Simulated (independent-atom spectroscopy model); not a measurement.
Rb₂NiF₆: X-ray fluorescence

Material: Rb₂NiF₆, density 3.767 g/cm³ (from a cell in the Crystallography Open Database). Simulated primary fluorescence of a thick homogeneous sample (Sherman equation, xraylib cascade cross sections); no secondary enhancement or detector response. Only a fixed set of main lines is modelled (Kα, Kβ; from Sc Lℓ, Lη, Lα, Lβ1-4,6,15, Lγ1-3; from Gd Mα and Mβ, which are rough), and Siegbahn partners within 80 eV are merged at their weighted mean. Lines under 1 keV or 0.3 % are left out.

Input settings:

```yaml
task: "xrf"
elements: ["Rb", "Ni", "F"]
counts: [2, 1, 6]
density: 3.767   # g/cm^3
photon_energy: 59.54   # keV
incidence_angle: 60   # deg
take_off_angle: 40   # deg
```

Conditions: 59.54 keV photons, incidence 60°, take-off 40° from the surface.

```
energy (keV)  assignment  relative intensity  depth (μm)
       7.472    Ni Kα1,2                 4.2          21
       8.265    Ni Kβ1,3                0.74          27
      13.375    Rb Kα1,2               100.0          53
      14.958    Rb Kβ1,3                20.8          71
      15.185      Rb Kβ2                 2.5          74
```

The depth is the 1/e sampling depth of each line in this geometry.

No peak is listed for F: its lines are not excited, lie outside the range or fall under the cut.
